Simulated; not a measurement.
# How far is this Hf₃Te₂ from the hull?

Level of theory: DFT PBE, scalar-relativistic, plane waves, PAW. Settings: cutoff 420 eV, Γ-centred meshes spaced at most about 0.3 Å⁻¹, and about 0.25 Å⁻¹ or finer for metals (2π included), Gaussian smearing. No spin polarisation.

Energies over the elements count from the elements' standard structures at the same level, with no fitted energy shifts.

Temperature and zero-point effects are left out. Weakly bound directions are ill-defined at this level, which has no dispersion term (I4/mmm), and this can change margins and order among such cells. These runs have no spin–orbit coupling, which can matter for Hf and Te. The reference form of Te is held partly by dispersion forces, which this level lacks.

The competitors are the elements and 6 reference phases of this chemical system (from databases or known types: Hf2Te, Hf2Te3, Hf3Te2, HfTe2, HfTe3, HfTe5), relaxed at the same level; other known phases may be missing.

The candidate was reached from: random cell.

```yaml
crystal:
  lattice:
    - [3.53951, 0.00000, 0.00000]
    - [0.00000, 5.65309, 0.00000]
    - [0.00000, 0.00000, 6.53756]
  atoms:
    - { symbol: Hf, position: [0.00000, 0.25766, 0.00000] }
    - { symbol: Hf, position: [0.00000, 0.74234, 0.00000] }
    - { symbol: Hf, position: [0.50000, 0.50000, 0.50000] }
    - { symbol: Te, position: [0.50000, 0.00000, 0.73116] }
    - { symbol: Te, position: [0.50000, 0.00000, 0.26884] }
```

Task: Is it stable, and against what?

Result: Not the lowest form: another structure of the same formula lies lower. Its formation energy is 0.134 eV/atom. The lowest competing phase at this composition is this:

| phase | space group | source | share of atoms | ΔE_f (eV/atom) |
| --- | --- | --- | --- | --- |
| Hf3Te2 | I4/mmm (No. 139) | Materials Project | 1.0000 | -0.601 |

The candidate lies 0.73 eV/atom above this phase (0.74 eV/atom from unrounded values). The candidate matches no cell in the subsets of the Crystallography Open Database and the Materials Project at hand. The margin is far too high for a likely synthesis. It holds Te–Te pairs (shortest 3.02 Å).
